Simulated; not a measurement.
Au2S: computed property card

Au2S:
Space group Pn-3m, origin choice 1 (No. 224); a = b = c = 5.328 Å, α = β = γ = 90.00°

```tsv
atom	site	symmetry	x	y	z
S	2a	-43m	0.0000	0.0000	0.0000
Au	4c	.-3m	0.7500	0.7500	0.7500
```

Space group Pn-3m (No. 224); conventional cell a = b = c = 5.328 Å, α = β = γ = 90.00°.

Method: PBE in a plane-wave PAW code. Geometry: relaxed at this level of theory. Other levels are named where they apply.

Cell and energy:

Volume per atom: 25.20 Å³
Density: 9.36 g/cm³
Formation energy from the elements (no fitted shifts): -97 meV/atom

Electronic structure:

Band gap: 1.98 eV (direct)
Valence-band maximum: at Γ
Conduction-band minimum: at Γ

The workflow started from a Materials Project entry (that database holds measured and hypothetical structures alike); the Crystallography Open Database files this formula in space group No. 224, but the cells were not matched. Its standing as an ambient phase is unchecked. The cell was relaxed with PBE under the symmetry of its start; its stability against distortions is not shown here. The references are the lowest solids computed at this level, not always the standard phases. Spin–orbit coupling is left out wherever it is not named.

Potentials: the earlier of the program's two PAW sets.
